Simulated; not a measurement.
Given:

GaN:
```
GaN
1.0
    0.00000     2.10455     2.10455
    2.10455     0.00000     2.10455
    2.10455     2.10455     0.00000
N Ga
1 1
Direct
  0.00000   0.00000   0.00000
  0.50000   0.50000   0.50000
```

This is the HSE06-relaxed structure.

Problem. All from the unnamed program at the HSE06 level (PAW), unless another level is named. Give the Bader charges.

Solution. N -1.78, Ga +1.78 e.

Space group Fm-3m (rock salt). This is a known high-pressure phase of the composition, computed here at zero pressure and temperature. The cell was relaxed with HSE06 under the symmetry of its start; its stability against distortions is not shown here.

Potentials: the later of the program's two PAW sets.
